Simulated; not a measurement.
According to r²SCAN in a plane-wave PAW code, Co2Li7Nb7O24 in the triclinic phase (P1; Pearson symbol aP40) relaxes to a = 5.510 Å, b = 9.067 Å, c = 9.076 Å, α = 68.8°, β = 85.9°, γ = 85.1°. Its formation energy from the elements is -2.53 eV/atom, with no fitted shifts.

It is gapped at this level: 1.09 eV (smallest direct gap 1.09 eV). Electrons at the band edge weigh 13, 14, 25 mₑ (principal values). The magnetic state found is antiferromagnetic.

Bader charges are Co +1.67 to +1.75, Li +0.90 to +0.91, Nb +2.83 to +2.88, O -1.29 to -1.19 e.

The start of the workflow was typed in or built on a structure type; neither database checked (COD, Materials Project) lists it. Its standing as an ambient phase is unchecked. The cell was relaxed with r²SCAN; its stability against distortions is not shown here. The final state is antiferromagnetic, chosen from 3 collinear starts compared on coarse meshes (ties went to the first, and starts can fall back to one state), not a proven ground state. Other orbital occupations within this spin state were not tried. No Hubbard U is applied. Point labels and valley counts follow the cell and symmetry of the run, lower than the named group. The references are the lowest solids computed at this level, not always the standard phases (solids in place of the gases). Spin–orbit coupling is left out wherever it is not named.

Potentials: the later of the program's two PAW sets.
